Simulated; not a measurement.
# Property card for two-dimensional V2OS2

V₂OS₂:
```
CELL_PARAMETERS angstrom
      3.86003     0.00000     0.00000
      0.00000     3.86003     0.00000
      0.00000     0.00000    33.00000
ATOMIC_POSITIONS crystal
  O  0.00000 0.00000 0.50000
  V  0.00000 0.50000 0.50000
  V  0.50000 0.00000 0.50000
  S  0.50000 0.50000 0.54750
  S  0.50000 0.50000 0.45250
```
The run is spin-polarised; directions of the spins, atom by atom: 0 ↑ ↓ 0 0.
Free-standing layer in the xy plane with vacuum along z and no interaction between images.

Method: PBE (plane waves, PAW). Lattice and atoms are relaxed at this level; other levels are named.

Structure:

* **In-plane lattice**: a = 3.860 Å
* **Distance between the outermost nuclei**: 3.13 Å

Electronic structure:

- Electronic character: metallic
- Work function: 5.76 eV

Magnetism:

Magnetic order: antiferromagnetic
Net moment: 0.00 μB per atom

Space group P4/mmm (V2Se2O-type). The layer was typed in or built on a layer type; whether it exists free-standing was not checked. The PBE relaxation kept the symmetry of its start, as lowered by the spin order; its stability against distortions is not shown here. The final state is antiferromagnetic, chosen from 5 collinear starts compared on coarse meshes (ties went to the first, and starts can fall back to one state), not a proven ground state. No Hubbard U is applied. The compound may be a true metal, but semilocal functionals without U, or a wrong spin order, can also close a gap.

Potentials: the later of the program's two PAW sets.
